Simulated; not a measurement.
Input:

Input:
```yaml
crystal:
  lattice:
    - [5.0173285403, 0.0, 0.0]
    - [-2.5086642702, 4.3451339751, 0.0]
    - [0.0, 0.0, 5.5067233697]
  atoms:
    - { symbol: Si, position: [0.0, 0.4760367897, 0.3333333333] }
    - { symbol: Si, position: [0.5239632103, 0.5239632103, 0.0] }
    - { symbol: Si, position: [0.4760367897, 0.0, 0.6666666667] }
    - { symbol: O, position: [0.1576974367, 0.7433375366, 0.53949191] }
    - { symbol: O, position: [0.2566624634, 0.4143599, 0.2061585767] }
    - { symbol: O, position: [0.5856401, 0.8423025633, 0.8728252433] }
    - { symbol: O, position: [0.7433375366, 0.1576974367, 0.46050809] }
    - { symbol: O, position: [0.4143599, 0.2566624634, 0.7938414233] }
    - { symbol: O, position: [0.8423025633, 0.5856401, 0.1271747567] }
kpoints:
  mp_grid: { grid: [7, 7, 5] }
basis: { xc_grid: 2 }
hamiltonian:
  xc: pbe
  pseudopotentials: { paw: { folder: ./paw }, kind: paw }
scf:
  occupations: { method: gaussian, width: 0.01 }
relax:
  f_tol: 0.01
  max_steps: 60
  cell: { stress_tol: 0.015 }
output: { eigenvalues: true }
```

Output (shortened):

```
Pseudopotential: Si, paw, valence charge 4
Pseudopotential: O, paw, valence charge 6
Functional definition: PBE
Crystal: 9 atoms, lattice volume = 120.052 Å³
Basis set: ecut = 420 eV, 2365 PW (Γ), exchange–correlation on 72×72×80 points (8 copies of the dense FFT grid, shifted against one another)
Bands: 33, of which v1, the nominal top of the filled ones, is band 24 counted from 1 (23 counted from 0)
Symmetry: 6 space group operations
Space group: P3221 (ITA 154), of the structure as read, at distance tolerance 4.9e-5 Å
k-points: 32 of 245 (time reversal used)
SCF 1 converged in 8 iterations: F = -5322.265271 eV  dr2 = 1.36e-8
relax step   1: F+E_penalty+E_count = -5322.26527145 eV  Δ(F+E_penalty+E_count) = +0.000e0 eV  max|allowed force component| = 3.262e-3 eV/Å  Δτ_max = 0.0000 Å  P = +0.041 GPa  Ω = 120.052 Å³  (8 SCF iters, dr2 threshold 1.00e-7 eV, accepted)
Crystal: 9 atoms, lattice volume = 120.075 Å³
SCF 2 converged in 4 iterations: F = -5322.265228 eV  dr2 = 1.36e-9
relax step   2: F+E_penalty+E_count = -5322.26522817 eV  Δ(F+E_penalty+E_count) = +4.329e-5 eV  max|allowed force component| = 2.807e-3 eV/Å  Δτ_max = 0.0002 Å  P = +0.020 GPa  Ω = 120.075 Å³  energy of the carried Pulay correction = -5.069e-5 eV  (4 SCF …
Crystal: 9 atoms, lattice volume = 120.146 Å³
SCF 3 converged in 5 iterations: F = -5322.265088 eV  dr2 = 6.42e-10
relax step   3: F+E_penalty+E_count = -5322.26508835 eV  Δ(F+E_penalty+E_count) = +1.398e-4 eV  max|allowed force component| = 3.390e-3 eV/Å  Δτ_max = 0.0010 Å  P = -0.024 GPa  Ω = 120.146 Å³  energy of the carried Pulay correction = -2.065e-4 eV  (5 SCF …
Crystal: 9 atoms, lattice volume = 120.314 Å³
SCF 4 converged in 6 iterations: F = -5322.264760 eV  dr2 = 1.08e-9
relax step   4: F+E_penalty+E_count = -5322.26476033 eV  Δ(F+E_penalty+E_count) = +3.280e-4 eV  max|allowed force component| = 2.078e-3 eV/Å  Δτ_max = 0.0060 Å  P = +0.014 GPa  Ω = 120.314 Å³  energy of the carried Pulay correction = -5.711e-4 eV  (6 SCF …
Crystal: 9 atoms, lattice volume = 120.315 Å³
SCF 5 converged in 5 iterations: F = -5322.264767 eV  dr2 = 3.00e-10
relax step   5: F+E_penalty+E_count = -5322.26476656 eV  Δ(F+E_penalty+E_count) = -6.227e-6 eV  max|allowed force component| = 2.485e-4 eV/Å  Δτ_max = 0.0004 Å  P = +0.001 GPa  Ω = 120.315 Å³  energy of the carried Pulay correction = -5.745e-4 eV  (5 SCF …
Crystal: 9 atoms, lattice volume = 120.315 Å³
SCF 6 converged in 5 iterations: F = -5322.265250 eV  dr2 = 2.01e-12
relax step   6: F+E_penalty+E_count = -5322.26524977 eV  Δ(F+E_penalty+E_count) = -4.832e-4 eV  max|allowed force component| = 2.405e-4 eV/Å  Δτ_max = 0.0000 Å  P = +0.010 GPa  Ω = 120.315 Å³  stress off target by 1.19e-2 GPa  SCF on the basis re-selected at …
SCF converged after 5 iterations
Stability not checked: this state was not tested for a lower state beside it, because too few of the mixer's solves of this state at the end of the SCF gave a …
Free energy (F): -5322.265250 eV
Harris-Foulkes:  -5322.265250 eV  (|F-HF|=1.73e-11)
Internal energy: -5322.265250 eV  (E = F + TS)
E sigma→0 (E₀):  -5322.265250 eV
Fermi energy:    4.800611 eV
--- Per-component energies (eV) ---
  E_band       = -230.212696
  E_kinetic    = 1163.261872
  E_local      = -3033.862871  (includes V_loc(G=0)·N_el)
  E_nonlocal   = 379.089592
  E_hartree    = 1115.133886
  E_xc         = -601.910008
  E_vxc        = -695.462771  (∫ρ·V_xc dr)
  E_paw        = -2517.901636  (= ΣΔE_a)
  E_vpaw       = -273.511291  (= ΣTr[D̂ρ^β])
  E_aug_tail   = 0.005023  (compensation charges beyond the density's cutoff)
  E_ewald      = -1826.081107
  E_smearing   =  0.000000  (= −TS)
  E_closure    = 0.000000  (closes the sum)
  Σ components = -5322.265250   (vs F -5322.265250, Δ=0.00e0)
--- Forces (eV/Å), atoms counted from 1 ---
  atom   1  Si    -0.00002183     0.00003780     0.00000000
  atom   2  Si    -0.00002183    -0.00003780     0.00000000
  atom   3  Si     0.00004365     0.00000000     0.00000000
  atom   4  O     -0.00023925    -0.00006657    -0.00011172
  atom   5  O      0.00017728    -0.00017391    -0.00011172
  atom   6  O      0.00006197     0.00024048    -0.00011172
  atom   7  O      0.00006197    -0.00024048     0.00011172
  atom   8  O     -0.00023925     0.00006657     0.00011172
  atom   9  O      0.00017728     0.00017391     0.00011172
  max |Σ_I F_I| component: 1.06e-17 eV/Å
--- Stress (GPa, compression-positive) ---
        0.011874       0.000000       0.000000
        0.000000       0.011874       0.000000
        0.000000       0.000000       0.006581
  P = ⅓ Tr σ = 0.0101 GPa (0.101 kbar)
--- Band table (eV; the first three rows and the last of 32) ---
  k-point 0: bands = ["-17.2568", "-15.8191", "-15.8191", "-15.2212", "-15.1869", "-15.1869", "-6.2812", "-6.2812", "-3.4394", "-3.3403", "-3.1898", "-3.1898", "-0.8081", "-0.8081", "-0.6943", "-0.4303", "0.4787", "0.4787", "0.4789", "1.0164", "1.0164", …
  k-point 1: bands = ["-17.1841", "-16.2426", "-15.4535", "-15.2188", "-15.1953", "-15.1799", "-6.9558", "-5.4465", "-3.5238", "-3.4542", "-3.4508", "-2.8683", "-0.8924", "-0.6344", "-0.6289", "-0.3143", "0.2888", "0.4054", "0.4710", "0.6144", "1.0211", …
  k-point 2: bands = ["-16.9731", "-16.6464", "-15.2363", "-15.2124", "-15.2040", "-15.1757", "-7.3365", "-4.6072", "-3.9216", "-3.5847", "-3.5771", "-2.6220", "-0.7753", "-0.5704", "-0.5186", "-0.0980", "0.0610", "0.1790", "0.2432", "0.4266", "0.8559", …
  k-point 31: bands = ["-16.7354", "-16.2748", "-15.9489", "-15.2657", "-15.2350", "-15.2161", "-6.0945", "-5.3819", "-4.5642", "-3.2436", "-2.9876", "-2.9385", "-1.1640", "-0.8740", "-0.6316", "-0.0411", "0.0759", "0.1953", "0.8320", "0.9423", "1.1250", …
--- Relaxed structure (5 steps of the walk, 5 accepted, 1 SCFs on fresh bases) ---
  F+E_penalty+E_count = -5322.26524977 eV   max|allowed force component| = 2.405e-4 eV/Å   (the final SCF, on the basis selected at the relaxed cell)
  cell:  # Å, volume = 120.3149 Å³
    - [5.021374529282261, 2.8890742400061543e-11, 2.568438861192531e-19]
    - [-2.5106872646661507, 4.348637904260119, -1.2842194306090644e-19]
    - [2.8189667443262575e-19, 0.0, 5.509900029830471]
  atoms:
    - { symbol: Si, position: [0.0, 0.47658061026115833, 0.33333333333333326] }
    - { symbol: Si, position: [0.5234193897388418, 0.523419389738842, 0.0] }
    - { symbol: Si, position: [0.4765806102611583, 0.0, 0.6666666666666665] }
    - { symbol: O, position: [0.15879730123017607, 0.7443283301281808, 0.5387017090350902] }
    - { symbol: O, position: [0.2556716698718192, 0.4144689711019953, 0.20536837570175692] }
    - { symbol: O, position: [0.5855310288980047, 0.841202698769824, 0.8720350423684234] }
    - { symbol: O, position: [0.7443283301281807, 0.1587973012301761, 0.46129829096490965] }
    - { symbol: O, position: [0.4144689711019953, 0.2556716698718193, 0.7946316242982429] }
    - { symbol: O, position: [0.8412026987698237, 0.5855310288980047, 0.12796495763157636] }
```

Cost: around 40 core-seconds (rough) on shared cores.

Space group P3_221. The PBE relaxation kept the symmetry of its start.

Potentials: the earlier of the program's two PAW sets.

The program is a plane-wave DFT code.
